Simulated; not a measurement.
A run. Input:

Input:
```yaml
crystal:
  lattice:
    - [2.7753887587, 0.0, 0.0]
    - [-1.3876943794, 2.4035571705, 0.0]
    - [0.0, 0.0, 4.482929253]
  atoms:
    - { symbol: Re, position: [0.3333333333, 0.6666666667, 0.75] }
    - { symbol: Re, position: [0.6666666667, 0.3333333333, 0.25] }
kpoints:
  mp_grid: { grid: [17, 17, 9] }
  band_path:
    path:
      - [[0.0, 0.0, 0.0], [0.5, 0.0, 0.0], [0.3333333333, 0.3333333333, 0.0], [0.0, 0.0, 0.0], [0.0, 0.0, 0.5], [0.5, 0.0, 0.5], [0.3333333333, 0.3333333333, 0.5], [0.0, 0.0, 0.5]]  # Γ-M-K-Γ-A-L-H-A
      - [[0.5, 0.0, 0.5], [0.5, 0.0, 0.0]]  # L-M
      - [[0.3333333333, 0.3333333333, 0.5], [0.3333333333, 0.3333333333, 0.0]]  # H-K
    npoints: 12
basis: { xc_grid: 2 }
hamiltonian:
  xc: pbe
  pseudopotentials: { paw: { folder: ./paw }, kind: paw }
scf:
  n_extra_bands: 8
  convergence: { dr2_threshold: 0.0000000001 }
  occupations: { method: gaussian, width: 0.1 }
checkpoint: { write: metal.run }
output:
  forces: true
  stress: true
  eigenvalues: true
  cutoff_correction: 700 eV
  dos:
    e_range: [-15.0, 12.0]
    de: 0.05
    nscf_kmesh: { grid: [26, 26, 14] }
    projected: { site_lists: { cell: [Re] } }
```

Output (shortened):

```
Pseudopotential: Re, paw, valence charge 15
Functional definition: PBE
Crystal: 2 atoms, lattice volume = 29.905 Å³
Basis set: ecut = 420 eV, 579 PW (Γ), exchange–correlation on 40×40×60 points (8 copies of the dense FFT grid, shifted against one another)
Bands: 23, of which v1, the nominal top of the filled ones, is band 15 counted from 1 (14 counted from 0)
Symmetry: 24 space group operations
Space group: P63/mmc (ITA 194), of the structure as read, at distance tolerance 3.1e-5 Å
k-points: 165 of 2601
SCF iter   1: F=—  HF=-21738.986362 eV  |F-HF|=—  |Δ(HF+E_count)|=         —  Δρ=6.05e-2  dr2=1.04e0  ethr=3.10e-3  ⟨swp⟩=4.9  Hψ=16525  notcnv=0  defer=34
preconditioner: auto → none
SCF iter   2: F=—  HF=-21738.744134 eV  |F-HF|=—  |Δ(HF+E_count)|=   2.42e-1  Δρ=3.78e-2  dr2=3.94e-1  ethr=3.10e-3  ⟨swp⟩=2.0  Hψ=5936  notcnv=0  defer=338
SCF iter   3: F=—  HF=-21738.604588 eV  |F-HF|=—  |Δ(HF+E_count)|=   1.40e-1  Δρ=1.61e-3  dr2=3.32e-4  ethr=1.31e-3  ⟨swp⟩=2.9  Hψ=6331  notcnv=0  defer=438
SCF iter   4: F=—  HF=-21738.604843 eV  |F-HF|=—  |Δ(HF+E_count)|=   2.54e-4  Δρ=1.36e-4  dr2=3.89e-6  ethr=1.11e-6  ⟨swp⟩=2.1  Hψ=5342  notcnv=0  defer=435
SCF iter   5: F=—  HF=-21738.604844 eV  |F-HF|=—  |Δ(HF+E_count)|=   1.81e-6  Δρ=2.21e-5  dr2=8.68e-8  ethr=1.30e-8  ⟨swp⟩=2.1  Hψ=5093  notcnv=0  defer=435
SCF iter   6: F=—  HF=-21738.604843 eV  |F-HF|=—  |Δ(HF+E_count)|=   9.27e-7  Δρ=5.06e-6  dr2=4.98e-9  ethr=2.89e-10  ⟨swp⟩=2.5  Hψ=5933  notcnv=0  defer=435
SCF iter   7: F=-21738.604843 eV  HF=-21738.604843 eV  |F-HF|=4.73e-11  |Δ(HF+E_count)|=  9.20e-10  Δρ=8.60e-7  dr2=8.45e-11  ethr=1.00e-12  ⟨swp⟩=7.9  Hψ=18085  notcnv=0
SCF 1 converged in 7 iterations: F = -21738.604843 eV  dr2 = 8.45e-11
NSCF: frozen V_eff on 111 k-points
NSCF: frozen V_eff on 560 k-points
SCF converged after 7 iterations
Free energy (F): -21738.604843 eV
Harris-Foulkes:  -21738.604843 eV  (|F-HF|=4.73e-11)
Internal energy: -21738.597454 eV  (E = F + TS)
E sigma→0 (E₀):  -21738.601149 eV
Entropy (-TS):   -0.007389 eV (-3.695 meV/atom)
Estimated correction to a cutoff of 700 eV: -0.003651 eV
Fermi energy:    23.580716 eV
--- Per-component energies (eV) ---
  E_band       = -154.483376
  E_kinetic    = 1044.640257
  E_local      = -1569.991502  (includes V_loc(G=0)·N_el)
  E_nonlocal   = 160.067894
  E_hartree    = 546.752464
  E_xc         = -712.829402
  E_vxc        = -579.810730  (∫ρ·V_xc dr)
  E_paw        = -17409.041713  (= ΣΔE_a)
  E_vpaw       = -302.894301  (= ΣTr[D̂ρ^β])
  E_aug_tail   = 0.000099  (compensation charges beyond the density's cutoff)
  E_ewald      = -3798.195552
  E_smearing   = -0.007389  (= −TS)
  E_closure    = 0.000000  (closes the sum)
  Σ components = -21738.604843   (vs F -21738.604843, Δ=0.00e0)
  [band-id]    e_kinetic+e_local+e_nonlocal+2·e_hartree+e_vxc+e_vpaw+e_augmentation_tail = -154.483354   (vs E_band -154.483376, Δ=2.28e-5)
--- Forces (eV/Å), atoms counted from 1 ---
  atom   1  Re     0.00000000     0.00000000     0.00000000
  atom   2  Re     0.00000000     0.00000000     0.00000000
  max |Σ_I F_I| component: 1.85e-17 eV/Å
--- Stress (GPa, compression-positive) ---
       -0.009387       0.000000       0.000000
        0.000000      -0.009387       0.000000
        0.000000       0.000000       0.002627
  P = ⅓ Tr σ = -0.0054 GPa (-0.054 kbar)
--- Band table (eV; the first three rows and the last of 165) ---
  k-point 0: bands = ["-56.2380", "-56.1235", "-18.6744", "-17.6736", "-17.6736", "-17.5068", "-17.5068", "-17.4871", "13.8260", "17.0741", "22.0511", "22.0544", "22.0544", "22.8715", "22.8715", "23.7843", "23.7843", "24.1634", "26.8940", "26.8940", …
  k-point 1: bands = ["-56.2345", "-56.1270", "-18.6408", "-17.6686", "-17.6686", "-17.5254", "-17.5119", "-17.5119", "13.9722", "17.0801", "21.9641", "21.9825", "21.9825", "22.7804", "22.7804", "23.7484", "23.9890", "23.9890", "26.9100", "26.9100", …
  k-point 2: bands = ["-56.2247", "-56.1370", "-18.5433", "-17.6543", "-17.6543", "-17.6346", "-17.5265", "-17.5265", "14.3941", "17.0619", "21.7338", "21.8612", "21.8612", "22.5504", "22.5504", "22.8166", "24.4938", "24.4938", "26.8970", "26.8970", …
  k-point 164: bands = ["-56.1040", "-56.1027", "-18.4435", "-18.4344", "-18.2020", "-18.1418", "-17.7149", "-17.7039", "18.9626", "19.1024", "19.9028", "20.1094", "21.4344", "21.4845", "23.5318", "23.9221", "26.8634", "26.9895", "32.2524", "32.5722", …
```

Cost: around 19 core-seconds (rough) on shared cores.

Space group P6_3/mmc (hcp (Mg type)). The cell was relaxed with PBE under the symmetry of its start. The run is not spin-polarised. Scalar-relativistic: spin–orbit coupling is off unless named, which matters more the heavier the elements.

Potentials: the earlier of the program's two PAW sets.

The program is a plane-wave DFT code.
